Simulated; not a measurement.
Relaxed CsPbF3 (cubic perovskite):

```yaml
crystal:
  lattice:
    - [4.83343, 0.00000, 0.00000]
    - [0.00000, 4.83343, 0.00000]
    - [0.00000, 0.00000, 4.83343]
  atoms:
    - { symbol: Cs, position: [0.50000, 0.50000, 0.50000] }
    - { symbol: Pb, position: [0.00000, 0.00000, 0.00000] }
    - { symbol: F, position: [0.00000, 0.50000, 0.00000] }
    - { symbol: F, position: [0.50000, 0.00000, 0.00000] }
    - { symbol: F, position: [0.00000, 0.00000, 0.50000] }
```

In each cell atom 1 (Cs, nearest neighbour F at 3.418 Å; its periodic images, 4.8 Å or more away, move with it) moves by s·(0.000, 0.000, 1.000) (along Cartesian z), the rest being held.

These are r2SCAN (plane waves to 500 eV, PAW, scalar-relativistic) values and carry that method's errors. k mesh 6×6×6 (Γ-centred), Fermi-Dirac smearing 0.05 eV. The energy includes the smearing's −TS. CsPbF3 was relaxed with its symmetry unable to fall. Spin-orbit coupling is left out, though Pb is heavy. The zero of ΔE is the undisplaced structure.

Successive frames, forces in eV/Å:

| frame | ΔE (eV/cell) | F on Cs1 | F on Pb2 | F on F3 | F on F4 | F on F5 |
|---|---|---|---|---|---|---|
| s = 0.272 Å | 0.0243 | (0.000, 0.000, -0.187) | (0.000, 0.000, 0.244) | (0.000, 0.000, -0.035) | (0.000, 0.000, -0.035) | (0.000, 0.000, 0.012) |
| s = 0.204 Å | 0.0134 | (0.000, 0.000, -0.135) | (0.000, 0.000, 0.184) | (0.000, 0.000, -0.029) | (0.000, 0.000, -0.029) | (0.000, 0.000, 0.009) |
| s = 0.136 Å | 0.0059 | (0.000, 0.000, -0.087) | (0.000, 0.000, 0.123) | (0.000, 0.000, -0.021) | (0.000, 0.000, -0.021) | (0.000, 0.000, 0.006) |

Problem. What are the energy and the forces in the next frame, s = 0.068 Å?

Solution. ΔE (eV/cell) = 0.0015.

```
atom     Fx     Fy      Fz
----  -----  -----  ------
Cs1   0.000  0.000  -0.043
Pb2   0.000  0.000   0.062
F3    0.000  0.000  -0.011
F4    0.000  0.000  -0.011
F5    0.000  0.000   0.003
```

(For displaced atoms, the force is minus the slope of the energy, and its curvature is a force constant, which sets phonon frequencies.)
